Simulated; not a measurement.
Here is the system:

ScPt3:
```xyz
4
Lattice="4.0048 0.0000 0.0000 0.0000 4.0048 0.0000 0.0000 0.0000 4.0048" Properties=species:S:1:pos:R:3 pbc="T T T"
Sc     0.0000     0.0000     0.0000
Pt     0.0000     2.0024     2.0024
Pt     2.0024     0.0000     2.0024
Pt     2.0024     2.0024     0.0000
```

This is the PBE-relaxed structure.

**Question.** All from the unnamed program at the PBE level (PAW), unless another level is named. Estimate the formation energy from the elements (no fitted shifts).

**Answer.** -1.05 eV/atom.

**Question.** And the density of states at the Fermi level?

**Answer.** 0.80 states/eV per atom (mean over ±0.08 eV).

Space group Pm-3m (Cu3Au type). The workflow started from an entry of the Crystallography Open Database (COD). Its standing as an ambient phase is unchecked. Symmetry was held in the PBE relaxation; its stability against distortions is not shown here. No spin polarisation was allowed. The references are the lowest solids computed at this level, not always the standard phases. Spin–orbit coupling is left out wherever it is not named.

Potentials: the later of the program's two PAW sets.
